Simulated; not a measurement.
Relaxed-ion elastic tensor of CsCl (CsCl type, Pm-3m) in GPa (Voigt order), the unnamed program at the LDA level (PAW); density 4.47 g/cm³, 31.27 Å³ per atom.

```
44.4  15.1  15.1   0.0   0.0   0.0
15.1  44.4  15.1   0.0   0.0   0.0
15.1  15.1  44.4   0.0   0.0   0.0
 0.0   0.0   0.0  13.8   0.0   0.0
 0.0   0.0   0.0   0.0  13.8   0.0
 0.0   0.0   0.0   0.0   0.0  13.8
```

**Question.** Is the crystal mechanically stable?

**Answer.** Yes: the smallest eigenvalue of C is 13.8 GPa.

**Question.** Work out the Voigt, Reuss and Hill averages.

**Answer.** K_V = 24.8, K_R = 24.8, K_H = 24.8; G_V = 14.2, G_R = 14.2, G_H = 14.2 GPa.

**Question.** Give Young's modulus, Poisson's ratio, Pugh's ratio and the universal anisotropy index.

**Answer.** E = 9KG/(3K + G) = 35.7 GPa; ν = 0.26; K/G = 1.76 (near the Pugh limit of 1.75, no verdict); A_U = 5G_V/G_R + K_V/K_R − 6 = 0.00.

**Question.** Estimate the sound speeds and the Debye temperature.

**Answer.** v_l = √((K + 4G/3)/ρ) = 3130 m/s, v_t = √(G/ρ) = 1780 m/s, mean 1980 m/s; Θ = (h/k)(3n/4πV)^(1/3) v_m = 187 K.

**Question.** Give the Zener ratio and Young's modulus along [100], [110] and [111].

**Answer.** A = 2C44/(C11 − C12) = 0.94; 1/E = S11 − 2(S11 − S12 − S44/2)Γ with Γ = 0, 1/4, 1/3 gives 36.8, 35.4, 35.0 GPa.

**Question.** Solve the Christoffel equation for the three sound speeds along [100], [110], [111].

**Answer.** Eigenvalues of C_ijkl n_j n_l equal ρv². In km/s, slowest first: [100] 1.76, 1.76, 3.15; [110] 1.76, 1.81, 3.12; [111] 1.79, 1.79, 3.11.

The cell was relaxed with LDA under the symmetry of its start. Scalar-relativistic: spin–orbit coupling is off unless named, which matters more the heavier the elements.

Potentials: the earlier of the program's two PAW sets. The files were generated under PBE; for other functionals the program regenerates the frozen cores, and for LDA and PBEsol the local potential too.
